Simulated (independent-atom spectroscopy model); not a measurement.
# X-ray reflectivity of SiO₂ / VO₂ / GaN

Model calculation of the specular X-ray reflectivity by Parratt recursion with Névot-Croce roughness and Henke factors; no beam divergence or background; θ is the grazing angle of incidence, not 2θ. Photon energy 17479.3 eV; layers from the top.

```
layer  density (g/cm³)  thickness (nm)  roughness of its top (nm)
 SiO₂             2.14            23.2                       0.33
  VO₂             4.19              13                       0.26
  GaN             6.15       substrate                       0.75
```

```
θ (°)  log₁₀ R
 0.06     0.00
 0.07     0.00
 0.08     0.00
 0.09    -0.01
  0.1    -0.01
 0.11    -0.03
 0.12    -0.07
 0.13    -0.04
 0.14    -0.08
 0.15    -0.31
 0.16    -0.74
 0.17    -1.50
 0.18    -1.82
 0.19    -1.37
  0.2    -1.29
 0.21    -1.46
 0.22    -1.92
 0.23    -2.77
 0.24    -2.71
 0.25    -2.42
 0.26    -2.52
 0.27    -2.84
 0.28    -2.85
 0.29    -2.60
  0.3    -2.55
 0.31    -2.77
 0.32    -3.36
 0.33    -3.52
 0.34    -2.91
 0.35    -2.68
 0.36    -2.69
 0.37    -2.90
 0.38    -3.37
 0.39    -4.32
  0.4    -4.35
 0.41    -3.99
 0.42    -4.05
 0.43    -3.94
 0.44    -3.57
 0.45    -3.33
 0.46    -3.29
 0.47    -3.44
 0.48    -3.86
 0.49    -4.74
  0.5    -4.18
 0.51    -3.72
 0.52    -3.59
 0.53    -3.65
 0.54    -3.86
 0.55    -4.16
```

The reflectivity stays below one half from 0.15° on. Away from its ends the grid shows 8 minima deeper than 0.02 in log₁₀ R, and log₁₀ R is -4.2 at 0.55°.
